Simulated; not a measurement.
The relaxed structure here is a generated cell of MnSi: the first start was made by placing the elements on the sites of a structure type, and the end was not matched to a known phase here, so it may be hypothetical. Known forms of MnSi include space group No. 198.

One stationary structure of MnSi. Method: r2SCAN (plane waves to 500 eV, PAW, scalar-relativistic).

```xyz
2
Lattice="2.7476 0.0000 0.0000 -1.3738 2.3795 0.0000 0.0000 0.0000 3.7984" Properties=species:S:1:pos:R:3 pbc="T T T"
Mn     0.0000     0.0000     0.0000
Si     0.0000     1.5864     1.8992
```

Question: Find the space group and the Wyckoff positions (tolerance 0.01 Å).

Answer: Space group P-6m2 (No. 187); a = b = 2.7476 Å, c = 3.7984 Å, α = β = 90.00°, γ = 120.00°

```csv
atom,site,symmetry,x,y,z
Mn,1a,-6m2,0.0000,0.0000,0.0000
Si,1d,-6m2,0.3333,0.6667,0.5000
```

Question: Give the shortest distances between elements (the closest pairs, up to four, under 3.6 Å).

Answer: Mn–Si 2.47 Å; Mn–Mn 2.75 Å; Si–Si 2.75 Å.

* **Volume per atom**: 12.42 Å³
* **Density**: 5.55 g/cm³
* **Band gap**: zero (metallic)
* **Density of states at the Fermi level**: about 0.43 states/eV/atom (0.05 eV Fermi–Dirac broadening, 19×19×12 k-mesh)
* **Magnetic moment**: net 1.28 μB/atom, ferromagnetic

Spin state reached: ferromagnetic (net 1.28 μB/atom), from parallel starting moments; other spin orders were not run from this start. r2SCAN tends to overstate moments in metals.

The run could not lose the symmetry of its start: the end is stationary, and may be a saddle point rather than a minimum.

All atoms sit on sites fixed by symmetry, so only the cell could relax.
